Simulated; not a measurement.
HfGeO$_{3}$:
```
CELL_PARAMETERS angstrom
      3.99585     0.00000     0.00000
      0.00000     3.99585     0.00000
      0.00000     0.00000     4.24801
ATOMIC_POSITIONS crystal
  Hf 0.50000 0.50000 0.56929
  Ge 0.00000 0.00000 0.19000
  O  0.00000 0.50000 0.45520
  O  0.50000 0.00000 0.45520
  O  0.50000 0.50000 0.02051
```

Relaxed with PBEsol. Special points in fractions of this cell's reciprocal vectors: Γ (0.000, 0.000, 0.000); X (0.000, 0.500, 0.000); M (0.500, 0.500, 0.000); Z (0.000, 0.000, 0.500); R (0.000, 0.500, 0.500); A (0.500, 0.500, 0.500).

Problem. List the band energies nearest the valence-band maximum at these points for DFT-PBEsol with PAW potentials.

Solution. In eV from the valence-band maximum; about four levels below and three above (degenerate sets whole), none deeper than 8.9 eV; points with the same levels are listed once.

| k | below | above |
|---|---|---|
| Γ | -2.11 -2.11 -1.17 -1.17 -0.63 | 2.95 3.60 5.43 5.43 |
| X | -2.42 -1.08 -0.70 0.00 | 3.19 4.70 5.29 |
| M | -1.83 -1.83 -1.79 -1.55 -0.81 | 3.88 4.71 4.71 |
| Z | -2.41 -2.41 -1.22 -0.98 -0.98 | 1.39 3.71 5.60 5.60 |
| R | -2.79 -0.99 -0.86 -0.45 | 3.66 4.23 4.61 |
| A | -3.14 -1.54 -0.45 -0.45 | 5.05 5.26 5.26 |

Space group P4mm. The start of the workflow was typed in or built on a structure type; neither database checked (COD, Materials Project) lists it. Its standing as an ambient phase is unchecked. The cell was relaxed with PBEsol under the symmetry of its start; whether a distortion lowers the energy is not shown. The run is not spin-polarised. Scalar-relativistic: spin–orbit coupling is off unless named, which matters more the heavier the elements.

Potentials: the earlier of the program's two PAW sets. The files were generated under PBE; for other functionals the program regenerates the frozen cores, and for LDA and PBEsol the local potential too.
